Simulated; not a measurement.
Rb$_{3}$ScCl$_{6}$ in space group Fm-3m (No. 225; Rb on 8c, Rb on 4b, Sc on 4a, Cl on 24e) at seven volumes, DFT-r²SCAN with PAW potentials, atoms relaxed in a fixed cubic cell at each. One row is withheld.

```json
[
 {"V (Å³/atom)": "30.887", "P (GPa)": "2.30", "gap on the k-mesh (eV)": "4.70"},
 {"V (Å³/atom)": "31.905", "P (GPa)": "1.39", "gap on the k-mesh (eV)": "4.67"},
 {"V (Å³/atom)": "32.923", "P (GPa)": "0.62", "gap on the k-mesh (eV)": "4.63"},
 {"V (Å³/atom)": "33.941", "P (GPa)": "0.00", "gap on the k-mesh (eV)": "4.59"},
 {"V (Å³/atom)": "34.960", "P (GPa)": "?", "gap on the k-mesh (eV)": "?"},
 {"V (Å³/atom)": "35.978", "P (GPa)": "-0.93", "gap on the k-mesh (eV)": "4.53"},
 {"V (Å³/atom)": "36.996", "P (GPa)": "-1.27", "gap on the k-mesh (eV)": "4.50"}
]
```

Q: Fit the shown pressures and predict the withheld one.

A: Third-order Birch–Murnaghan: P = (3/2)B₀(x^(7/2) − x^(5/2))[1 + (3/4)(B′ − 4)(x − 1)] with x = (V₀/V)^(2/3). Least squares on the six rows gives V₀ = 33.944 Å³/atom, B₀ = 18.77 GPa, B′ = 5.57. At V = 34.960, x = 0.9805 and P = -0.51 GPa. The run itself gave -0.51 GPa.

Q: Do the same for the gap.

A: A parabola in y = ln(V/V₀) gives E_g = 4.59 + (-1.1)y + (0)y² eV; at y = 0.0295 that is 4.56 eV. The run gave 4.56 eV.

The workflow started from a Materials Project entry (that database holds measured and hypothetical structures alike); the Crystallography Open Database files this formula in space group No. 225, but the cells were not matched. Whether it is the stable phase at ambient conditions was not checked. Symmetry was held in the r²SCAN relaxation; its stability against distortions is not shown here. The run is not spin-polarised. Spin–orbit coupling is left out wherever it is not named.

Potentials: the later of the program's two PAW sets.
